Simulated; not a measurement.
YOF:
Space group P4/nmm, origin choice 1 (No. 129); a = 3.7706 Å, b = 3.7706 Å, c = 5.3549 Å, α = 90.00°, β = 90.00°, γ = 90.00°

```json
[
 {"atom": "Y", "site": "2c", "symmetry": "4mm", "x": "0.0000", "y": "0.5000", "z": "0.2868"},
 {"atom": "O", "site": "2b", "symmetry": "-4m2", "x": "0.5000", "y": "0.5000", "z": "0.5000"},
 {"atom": "F", "site": "2a", "symmetry": "-4m2", "x": "0.0000", "y": "0.0000", "z": "0.0000"}
]
```

Relaxed at zero pressure with LDA (plane waves, PAW).

**Question.** The volume is lowered by 9 % and shape and atoms relax at that volume. What pressure results, and how do the axes share the change?

**Answer.** 17.3 GPa; a -2.9 %, b -2.9 %, c -3.4 %; the energy rises by 57 meV/atom.

**Question.** The gap sampled on the k-mesh is 5.05 eV before. And after?

**Answer.** 5.26 eV.

**Question.** Give the new structure.

**Answer.** 
Space group P4/nmm, origin choice 1 (No. 129); a = 3.660 Å, b = 3.660 Å, c = 5.173 Å, α = 90.00°, β = 90.00°, γ = 90.00°

```
atom  site  symmetry       x       y       z
----  ----  --------  ------  ------  ------
Y       2c       4mm  0.0000  0.5000  0.2817
O       2b      -4m2  0.5000  0.5000  0.5000
F       2a      -4m2  0.0000  0.0000  0.0000
```

The phase is kept; no other phase was compared at this pressure.

The first step of the workflow began from a Materials Project structure, measured or hypothetical; the Crystallography Open Database copy checked does not list it. COD files the formula under space group No. 166, so this cell is another polymorph or a model. Whether it is the stable phase at ambient conditions was not checked. The cell was relaxed with LDA under the symmetry of its start; phonons on a q-mesh show no instability. The run is not spin-polarised. Scalar-relativistic: spin–orbit coupling is off unless named, which matters more the heavier the elements.

Potentials: the later of the program's two PAW sets.
